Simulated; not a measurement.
# Cost of a DFT run on MgTiSiO5

```yaml
crystal:
  lattice:
    - [5.1949939983, 0.0, 0.0]
    - [-1.6723730653, 5.1672396797, 0.0]
    - [-1.4722937184, -2.4348271978, 6.4983531078]
  atoms:
    - { symbol: Mg, position: [0.839952, 0.714053, 0.297669] }
    - { symbol: Mg, position: [0.153763, 0.305652, 0.737512] }
    - { symbol: Ti, position: [0.48689, 0.007028, 0.500876] }
    - { symbol: Ti, position: [0.510009, 0.99515, 0.002178] }
    - { symbol: Si, position: [0.18888, 0.322051, 0.230902] }
    - { symbol: Si, position: [0.810962, 0.675366, 0.744977] }
    - { symbol: O, position: [0.473805, 0.357149, 0.155119] }
    - { symbol: O, position: [0.188777, 0.129494, 0.379716] }
    - { symbol: O, position: [0.531656, 0.643864, 0.825716] }
    - { symbol: O, position: [0.80612, 0.866746, 0.595233] }
    - { symbol: O, position: [0.801182, 0.374428, 0.603751] }
    - { symbol: O, position: [0.106173, 0.781492, 0.933505] }
    - { symbol: O, position: [0.192115, 0.620765, 0.368006] }
    - { symbol: O, position: [0.908192, 0.201529, 0.026093] }
    - { symbol: O, position: [0.398375, 0.075447, 0.736546] }
    - { symbol: O, position: [0.60117, 0.931135, 0.240248] }
kpoints:
  mp_grid: { grid: [5, 5, 4] }
scf:
  occupations: { method: fermi_dirac, width: 0.02 }
hamiltonian:
  xc: r2scan
  pseudopotentials: { kind: paw }
output:
  forces: true
  stress: true
  populations: true
  efg:
    quadrupole_moments_barn: { Mg: 0.1994, Ti: 0.247, O: -0.02558 }
    contact_densities: true
  write_density: true
  write_potential: true
  elf: true
  volumetric_format: npy
```

```sh
dft run input.yaml --threads 1 --pin off --max-ram 2560MiB --backend cpu --events-out ev --progress --plain --runs-dir out
```

It runs on 1 thread of Arm Neoverse V1 (aarch64; 8 cores open to the job, memory cap 2.5 GiB, no GPU), a shared host with a load of 0.5 a core.

Question: Estimate the wall time and the peak memory.

Answer: About 3.9 min of wall time (3.9 min of CPU time) and 1 GiB. The run holds 112 valence electrons in 72 bands, about 4441 plane waves a k-point and 51 irreducible k-points, and took 10 SCF iterations. Times on a shared host vary by tens of per cent.
